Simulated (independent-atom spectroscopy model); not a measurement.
# Angle-resolved photoemission from 0.33 nm Sn on InP

Calculated: angle-resolved photoelectron peak ratio of a uniform film on a substrate, with effective attenuation lengths from TPP-2M inelastic mean free paths (nominal band gaps) corrected for elastic scattering by the single-scattering albedo, Dirac-Hartree-Slater cross sections, magic-angle geometry in the dipole approximation. Angles are from the surface normal. Film Sn (6.55 g/cm³) on InP (4.81 g/cm³), photon energy 1486.7 eV, peaks Sn 3d5/2 (film) and In 3d5/2 (substrate).

Attenuation lengths: 1.86 nm for the film peak in the film, 1.92 nm for the substrate peak in the film and 1.98 nm in the substrate.

The ratio is R = R∞·[1 − exp(−d/(L_f cos θ))]/exp(−d/(L_s cos θ)), with L_f and L_s the first two lengths and R∞ = 1.744 the ratio of the bulk signals, which holds the third.

| emission angle (°) | film/substrate ratio |
| --- | --- |
| 0 | 0.337 |
| 10 | 0.342 |
| 20 | 0.360 |
| 30 | 0.394 |
| 40 | 0.451 |
| 45 | 0.493 |
| 50 | 0.549 |
| 55 | 0.626 |
